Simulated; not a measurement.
Ge₂H:
```
CELL_PARAMETERS angstrom
      4.06832     0.00000     0.00000
      0.00000     7.87646     0.00000
      0.00000     0.00000    41.00000
ATOMIC_POSITIONS crystal
  H  0.00000 0.60748 0.42133
  Ge 0.00000 0.70440 0.45439
  H  0.00000 0.07411 0.41140
  Ge 0.00000 0.01970 0.44782
  Ge 0.50000 0.64076 0.48689
  Ge 0.50000 0.10599 0.47750
  Ge 0.50000 0.89401 0.52250
  Ge 0.50000 0.35924 0.51311
  H  0.00000 0.92589 0.58860
  Ge 0.00000 0.98030 0.55218
  H  0.00000 0.39252 0.57867
  Ge 0.00000 0.29560 0.54561
```
Free-standing layer in the xy plane with vacuum along z and no interaction between images.

Relaxed with PBE. Special points in fractions of this cell's reciprocal vectors: Γ (0.000, 0.000, 0.000); X (0.500, 0.000, 0.000); S (0.500, 0.500, 0.000); Y (0.000, 0.500, 0.000).

Q: List the band energies nearest the valence-band maximum at these points for DFT-PBE with PAW potentials.

A: In eV from the valence-band maximum; about four levels below and three above (degenerate sets whole), none deeper than 8.9 eV; points with the same levels are listed once.

```tsv
k	below	above
Γ	-0.84 -0.54 -0.49 -0.45	1.41 1.54 1.77
X	-2.25 -2.06 -1.53 -0.46	1.10 2.61 2.87
S	-1.87 -1.82 -1.61 -1.59	2.08 2.22 2.63
Y	-1.40 -1.00 -0.58 0.00	1.22 1.47 1.50
```

Space group P2/m (H-ended (001) 2×1 sheet of 4 planes). The layer was typed in or built on a layer type; whether it exists free-standing was not checked. Symmetry was held in the PBE relaxation; whether a distortion lowers the energy is not shown. Spin–orbit coupling is left out wherever it is not named.

Potentials: the later of the program's two PAW sets.
